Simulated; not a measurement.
CaO (rock salt, space group No. 225) at seven volumes, plane-wave PAW PBE, scaled uniformly. One row is withheld.

| V (Å³/atom) | P (GPa) | gap on the k-mesh (eV) |
|---|---|---|
| 12.823 | ? | ? |
| 13.246 | 7.47 | 3.64 |
| 13.669 | 3.43 | 3.65 |
| 14.092 | 0.00 | 3.66 |
| 14.514 | -2.92 | 3.66 |
| 14.937 | -5.41 | 3.66 |
| 15.360 | -7.53 | 3.66 |

Fit the shown pressures and predict the withheld one.

P = (3/2)B₀(x^(7/2) − x^(5/2))[1 + (3/4)(B′ − 4)(x − 1)] with x = (V₀/V)^(2/3). Least squares on the six rows gives V₀ = 14.092 Å³/atom, B₀ = 105 GPa, B′ = 4.37. At V = 12.823, x = 1.0649 and P = 12.18 GPa. The run itself gave 12.21 GPa.

Do the same for the gap.

A parabola in y = ln(V/V₀) gives E_g = 3.66 + (0.2)y + (-2)y² eV; at y = -0.0944 that is 3.62 eV. The run also gave 3.62 eV.

Space group Fm-3m (rock salt). Symmetry was held in the PBE relaxation; phonons on a q-mesh show no instability.

Potentials: the later of the program's two PAW sets.
